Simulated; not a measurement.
A: hypothetical FeGe (rock salt), a = b = c = 5.022 Å, α = β = γ = 90.00°
B: NaF (rock salt), a = b = c = 4.5945 Å, α = β = γ = 90.00°
C: Cs (bcc, W type), a = 6.275 Å, b = 6.275 Å, c = 6.275 Å, α = 90.00°, β = 90.00°, γ = 90.00°
D: MnO (rock salt), a = b = c = 4.450 Å, α = β = γ = 90.00°

Scan: energy against volume (even scaling of the relaxed cell, symmetry kept). All come from one method, each on a k mesh of its own. All were relaxed with their symmetry unable to fall. At this level the bands of MnO touch or barely overlap; measurements give the solid a gap. FeGe was placed on the rocksalt prototype; in this space group it isn't among the measured cells at hand, so it is a hypothetical phase, unless it forms under other conditions; the measured ambient cells at hand have space group No. 198. MnO is run spin-polarised and with no Hubbard U; the real compound is an antiferromagnetic insulator, a state that this run doesn't describe. Relaxed FeGe ends ferromagnetic. Relaxed MnO ends ferromagnetic. The relaxed volume of Cs is well above the measured one; the method has no dispersion term. Other magnetic orders were not checked, so this need not be the ground state. (This holds for the magnetic or f-shell members.)

Task: Put the candidates in order of bulk modulus (fitted), lowest first, for r2SCAN (plane waves to 500 eV, PAW, scalar-relativistic).

Result: C (1.8 GPa), B (54.4 GPa), A (86.5 GPa), D (157 GPa)

(A scan under strain: stresses follow from slopes of the energy per volume, elastic moduli from its curvatures.)
